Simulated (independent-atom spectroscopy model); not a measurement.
**Si₂Ni₆B: photoelectron survey**

Material: Si₂Ni₆B, density 7.448 g/cm³ (from a cell in the Crystallography Open Database). Peak areas are calculated for a homogeneous solid (computed cross sections, dipole angular factors, TPP-2M paths, tabulated binding energies of the elements, no chemical shifts). The TPP-2M gap parameter is set to 0, which shortens the paths if the solid is an insulator. Listed are full shells bound by more than 14 eV, with kinetic energy above 150 eV and area above 1 % of the strongest (a doublet is listed only if both partners pass the cuts on binding and kinetic energy, and then whole if its stronger partner passes 1 %); Auger lines and the 2s levels of N, O and F are left out, and shallow levels are bands in real solids.

Conditions: photon energy 1486.7 eV, 54.7° between source and analyser.

Peaks as binding energy (eV) (assignment, relative intensity): 66.2 (Ni 3p3/2, 18.6), 68.0 (Ni 3p1/2, 9.6), 99.2 (Si 2p3/2, 2.3), 99.8 (Si 2p1/2, 1.2), 110.8 (Ni 3s, 11.2), 149.7 (Si 2s, 3.9), 852.7 (Ni 2p3/2, 100.0), 870.0 (Ni 2p1/2, 50.7), 1008.6 (Ni 2s, 30.4).

No peak is listed for B: its lines are not excited, lie outside the range or fall under the cut.
